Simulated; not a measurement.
Input:

TiB2 in space group P6/mmm (No. 191; Ti on 1a, B on 2d), a = b = 3.032 Å, c = 3.225 Å, α = β = 90.00°, γ = 120.00°.

This is the PBE-relaxed structure.

Q: All from PBE (plane waves, PAW), unless another level is named. Estimate the electronic character.

A: metallic (no gap).

Q: And the formation energy from the elements (no fitted shifts)?

A: -1.06 eV/atom.

Q: Give the density of states at the Fermi level.

A: 0.12 states/eV per atom (mean over ±0.08 eV).

The PBE relaxation kept the symmetry of its start. The run is not spin-polarised. The references are the lowest solids computed at this level, not always the standard phases.

Potentials: the later of the program's two PAW sets.
